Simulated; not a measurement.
113In NMR of the central transition in Sr3InN3

Cell: a Materials Project structure (computed, not necessarily an observed phase).

Space group P6_3/m (No. 176); a = 7.8489, c = 5.4810 Å, γ = 120.00°.

```csv
site,Wyckoff,site symmetry,x,y,z
Sr,6h,m..,0.9305,0.6513,0.2500
In,2c,-6..,0.6667,0.3333,0.7500
N,6h,m..,0.9231,0.6197,0.7500
```

One atom of each set is listed.

Method: Kohn–Sham DFT, r2SCAN, plane waves and PAW, scalar-relativistic, 500 eV cutoff, Γ-centred 4×4×5 k-points, Fermi–Dirac smearing 0.02 eV.

113In has I = 9/2 and Q = 761.0 mb (Pyykkö 2018); at 16.4 T its Larmor frequency is ν₀ = 153.6 MHz (from the bare nuclear moment; shielding lowers the observed one by a per cent or two). Only the quadrupole interaction is simulated: positions count from each site's isotropic chemical shift, and shift anisotropy, dipolar and J coupling are left out.

Question: Simulate the second-order pattern (static powder, Gaussian broadening 500 kHz) of site In (3 N at 2.14 Å).

Answer: The calculation gives C_Q = 542 MHz and η = 0.00, so ν_Q = 22.6 MHz and the centre of gravity lies at -17287 ppm (-2655 kHz).

```csv
offset (kHz),height
-9755.6,0
-9354.6,5
-8953.6,67
-8552.6,100
-8151.6,65
-7750.6,51
-7349.6,43
-6948.6,39
-6547.5,36
-6146.5,33
-5745.5,31
-5344.5,30
-4943.5,29
-4542.5,28
-4141.5,27
-3740.5,27
-3339.5,26
-2938.5,25
-2537.5,25
-2136.5,25
-1735.4,25
-1334.4,25
-933.4,25
-532.4,25
-131.4,24
269.6,20
670.6,20
1071.6,20
1472.6,21
1873.6,22
2274.6,24
2675.6,25
3076.7,28
3477.7,31
3878.7,36
4279.7,46
4680.7,71
5081.7,48
5482.7,4
5883.7,0
```

An axis of threefold or higher order runs through In, so V_zz lies along it and η is zero.

Without spin–orbit coupling (the program notes it for In) the gradients can shift by some per cent, and by up to a factor of two, as the program warns.

Hardware: 1 thread of Intel Xeon Platinum 8488C (Sapphire Rapids) (x86_64; 2 cores open to the job, memory cap 2.5 GiB, no GPU), a shared host with a load of 0.6 a core. Wall time 55 s, CPU time 55 s, peak memory 1.3 GiB.
